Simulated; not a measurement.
Relaxed hypothetical SiGe (wurtzite):

```
SiGe
1.0
    7.80103     0.00000     0.00000
   -1.95026     3.37794     0.00000
    0.00000     0.00000     6.44366
Ge Si
4 4
Direct
  0.33333   0.33333   0.99962
  0.83333   0.33333   0.99962
  0.16667   0.66667   0.49962
  0.66667   0.66667   0.49962
  0.33333   0.33333   0.62558
  0.83333   0.33333   0.62558
  0.16667   0.66667   0.12558
  0.66667   0.66667   0.12558
```

The atoms are displaced by Q × the pattern below (from a DFPT mode at M = (0.5, 0.0, 0.0), largest move 1; Q in Å), at fixed cell. (q is in reciprocal vectors of the primitive cell; the cell shown is doubled to hold the pattern.)

```json
[
 {"atom": "Ge1", "x": "0.500", "y": "-0.866", "z": "0.000"},
 {"atom": "Ge2", "x": "-0.500", "y": "0.866", "z": "0.000"},
 {"atom": "Ge3", "x": "-0.500", "y": "0.866", "z": "0.000"},
 {"atom": "Ge4", "x": "0.500", "y": "-0.866", "z": "0.000"},
 {"atom": "Si5", "x": "-0.460", "y": "0.796", "z": "0.000"},
 {"atom": "Si6", "x": "0.460", "y": "-0.796", "z": "0.000"},
 {"atom": "Si7", "x": "0.460", "y": "-0.796", "z": "0.000"},
 {"atom": "Si8", "x": "-0.460", "y": "0.796", "z": "0.000"}
]
```

Level of theory: PBEsol (plane waves to 420 eV, PAW, scalar-relativistic). k mesh 5×10×5 (Γ-centred), Fermi-Dirac smearing 0.05 eV. E stands for the smeared free energy. SiGe was placed on the wurtzite prototype; in this space group it isn't among the measured cells at hand, so it is a hypothetical phase, unless it forms under other conditions. SiGe was relaxed with its symmetry unable to fall. ΔE is measured from the undisplaced structure.

```
Q (Å)    ΔE (meV/cell)
-------  -------------
-0.2800            547
-0.2333       withheld
-0.1867            221
-0.1400            118
-0.0933             50
-0.0467             12
0.0000               0
0.0467              12
0.0933              50
0.1400             118
0.1867             221
0.2333        withheld
0.2800             547
```

Q: Fit an even polynomial form (powers 2, 4) to the given rows and predict ΔE at Q = -0.2333.

A: Least squares on the 11 given rows: ΔE = (5762)·Q² + (15530)·Q⁴, in meV/cell with Q in Å; root-mean-square residual 0.9 meV/cell. At -0.2333 the fit gives 360 meV/cell; the calculation gives 363 meV/cell, so the interpolation is off by -3 (-0.8 %). The quadratic term alone would give 314 meV/cell.

(A displaced cell: forces are minus the slopes of the energy, force constants its curvatures, and phonons follow from these.)
